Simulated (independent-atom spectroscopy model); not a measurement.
# Microprobe k-ratios of CaF₂

Material: CaF₂, density 3.18 g/cm³ (nominal value). k-ratios are calculated against notional pure-element standards by Monte Carlo with 8000 tracks; absorption is included, secondary fluorescence is not, and H to Be give no line. Absorption of lines under 1 keV comes from tables that are poor there, so their k-ratios are uncertain by tens of per cent; lines near an edge of the matrix are ill-defined too.

Input settings:

```yaml
task: "epma"
elements: ["Ca", "F"]
counts: [1, 2]
density: 3.18   # g/cm^3
beam_energy: 10.0   # keV
take_off_angle: 40   # deg
```

Beam 10 keV at normal incidence, take-off angle 40°.

| line | mass share (%) | k-ratio | k / mass fraction | escaping fraction | mean depth (nm) |
| --- | --- | --- | --- | --- | --- |
| Ca Kα | 51.3 | 0.491 | 0.96 | 0.98 | 220 |
| F Kα | 48.7 | 0.256 | 0.53 | 0.44 | 300 |

Run: 0.52 s of CPU time on 1 thread of Intel(R) Xeon(R) Processor @ 2.60GHz (shared host), peak memory 0.87 GiB. The time includes the standards where they had not yet been cached.
